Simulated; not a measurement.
The relaxed structure here is a generated cell of BeS: the first start was made by placing the elements on the sites of a structure type, and the end was not matched to a known phase here, so it may be hypothetical.

A relaxed structure of BeS. Calculation: r2SCAN (plane waves to 500 eV, PAW, scalar-relativistic).

```cif
data_Be2S2
_chemical_formula_sum 'Be2 S2'
_space_group_name_H-M_alt 'P 1'
_space_group_IT_number 1
_cell_length_a 3.28721
_cell_length_b 3.28721
_cell_length_c 5.95385
_cell_angle_alpha 90.000
_cell_angle_beta 90.000
_cell_angle_gamma 90.000
loop_
_space_group_symop_operation_xyz
  'x, y, z'
loop_
_atom_site_label
_atom_site_type_symbol
_atom_site_fract_x
_atom_site_fract_y
_atom_site_fract_z
_atom_site_occupancy
Be1 Be 0.00000 0.50000 0.00000 1
Be2 Be 0.50000 0.00000 0.50000 1
S1 S 0.00000 0.00000 0.25000 1
S2 S 0.00000 0.00000 0.75000 1
```

Problem. Find the space group and the Wyckoff positions (tolerance 0.01 Å).

Solution. Space group P4₂/mmc (No. 131); a = b = 3.2872 Å, c = 5.9538 Å, α = β = γ = 90.00°

```
atom  site  symmetry       x       y       z
----  ----  --------  ------  ------  ------
Be      2c      mmm.  0.0000  0.5000  0.0000
S       2e      -4m2  0.0000  0.0000  0.2500
```

Problem. Give the shortest distances between elements (the closest pairs, up to four, under 3.6 Å).

Solution. Be–S 2.22 Å; S–S 2.98 Å; Be–Be 3.29 Å.

| Quantity | Result |
|---|---|
| Volume per atom | 16.08 Å³ |
| Density | 2.12 g/cm³ |
| Band gap | no gap (metallic) |
| Density of states at the Fermi level | about 0.16 states/eV/atom (0.05 eV Fermi–Dirac broadening, 14×14×8 k-mesh) |

No spin polarisation in the result.

The run could not lose the symmetry of its start, so the end can be a saddle point.

All atoms sit on sites fixed by symmetry, so only the cell could relax.
